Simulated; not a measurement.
AgI (rock salt), relaxed with LDA (plane waves, PAW): a = b = c = 5.9001 Å, α = β = γ = 90.00°.

```
Quantity              Result
--------------------  ------
gap (eV)                0.16
B₀ by P(V) fit (GPa)    55.8
```

Q: The same phase is relaxed and computed with HSE06 in the same code. What are the cell and these values now?

A: a = 6.155 Å, b = 6.155 Å, c = 6.155 Å, α = 90.00°, β = 90.00°, γ = 90.00°.

- gap (eV): 1.86
- B₀ by P(V) fit (GPa): 34.3

Not the usual ambient phase: AgI, rock salt. All cells were relaxed under the symmetry of their starts (and spin orders); stability against distortions was not tested throughout. Rows with no word on spin ran without spin polarisation. Spin–orbit coupling is left out wherever it is not named.

Potentials: the earlier of the program's two PAW sets. The files were generated under PBE; for other functionals the program regenerates the frozen cores, and for LDA and PBEsol the local potential too.

The program is a plane-wave DFT code.
